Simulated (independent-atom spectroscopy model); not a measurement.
Th₃B₂C₃: X-ray fluorescence

Material: Th₃B₂C₃, density 9.679 g/cm³ (from a DFT-relaxed cell). Calculated with the Sherman equation for a thick sample under monochromatic light: primary fluorescence only, ideal detector. Only a fixed set of main lines is modelled (Kα, Kβ; from Sc Lℓ, Lη, Lα, Lβ1-4,6,15, Lγ1-3; from Gd Mα and Mβ, which are rough), and Siegbahn partners within 80 eV are merged at their weighted mean. Lines under 1 keV or 0.3 % are left out.

Conditions: 20.216 keV photons, incidence 45°, take-off 45° from the surface.

```tsv
energy (keV)	assignment	relative intensity	depth (μm)
2.996	Th Mα1,2	4.5	0.97
3.147	Th Mβ	3.6	1.1
11.118	Th Lℓ	5.4	3.6
12.809	Th Lα2	11.2	4.3
12.968	Th Lα1	100.0	4.4
14.511	Th Lη	2.5	5.0
14.970	Th Lβ6	2.0	5.2
15.619	Th Lβ2,15	28.0	5.4
16.202	Th Lβ1	98.9	5.6
18.980	Th Lγ1	18.5	4.7
```

The depth is the 1/e sampling depth of each line in this geometry.

No peak is listed for B, C: its lines are not excited, lie outside the range or fall under the cut.
